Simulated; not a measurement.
A scan (energy over volume and axial ratio; atoms clamped) gave these values. Computed with r2SCAN (plane waves to 500 eV, PAW, scalar-relativistic).

- Shear modulus C′ = (C11 − C12)/2 (fit, atoms clamped): 31 GPa

Task: Of these crystals, all scanned alike, which one is it?
A. CdTe (zinc blende)
B. AlAs (zinc blende)
C. SiC (zinc blende)

Result: B, AlAs (zinc blende). The others have, for the shear modulus C′ = (C11 − C12)/2: CdTe 8 GPa, SiC 140 GPa

All were relaxed with their symmetry unable to fall. Spin-orbit coupling is left out. The PAW data are the program's earlier set.

(Under strain, the slope of the energy per volume gives the stress and its curvature an elastic modulus.)
